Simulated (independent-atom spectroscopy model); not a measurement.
X-ray reflectivity of Sn / SiC

Calculated: specular X-ray reflectivity by Parratt recursion with Névot-Croce roughness and Henke factors; no beam divergence or background; θ is the grazing angle of incidence, not 2θ. Photon energy 8047.8 eV; layers from the top.

| layer | density (g/cm³) | thickness (nm) | roughness of its top (nm) |
| --- | --- | --- | --- |
| Sn | 7.21 | 24.9 | 0.92 |
| SiC | 3.21 | substrate | 0.88 |

| θ (°) | log₁₀ R |
| --- | --- |
| 0.09 | -0.03 |
| 0.13 | -0.04 |
| 0.17 | -0.05 |
| 0.21 | -0.07 |
| 0.25 | -0.10 |
| 0.29 | -0.14 |
| 0.33 | -0.22 |
| 0.37 | -0.52 |
| 0.41 | -1.10 |
| 0.45 | -1.13 |
| 0.49 | -1.73 |
| 0.53 | -1.85 |
| 0.57 | -1.75 |
| 0.61 | -2.17 |
| 0.65 | -2.69 |
| 0.69 | -2.37 |
| 0.73 | -2.42 |
| 0.77 | -2.93 |
| 0.81 | -3.28 |
| 0.85 | -2.92 |
| 0.89 | -2.98 |
| 0.93 | -3.49 |
| 0.97 | -3.89 |
| 1.01 | -3.48 |
| 1.05 | -3.49 |
| 1.09 | -3.94 |
| 1.13 | -4.53 |
| 1.17 | -4.07 |
| 1.21 | -4.00 |
| 1.25 | -4.35 |
| 1.29 | -5.10 |
| 1.33 | -4.72 |
| 1.37 | -4.53 |
| 1.41 | -4.77 |
| 1.45 | -5.50 |
| 1.49 | -5.46 |
| 1.53 | -5.11 |
| 1.57 | -5.22 |
| 1.61 | -5.81 |
| 1.65 | -6.29 |
| 1.69 | -5.75 |
| 1.73 | -5.73 |
| 1.77 | -6.16 |
| 1.81 | -7.06 |
| 1.85 | -6.49 |
| 1.89 | -6.31 |
| 1.93 | -6.58 |
| 1.97 | -7.43 |
| 2.01 | -7.37 |
| 2.05 | -6.97 |

The reflectivity stays below one half from 0.37° on. Away from its ends the grid shows 10 minima deeper than 0.02 in log₁₀ R, and log₁₀ R is -7.0 at 2.05°.
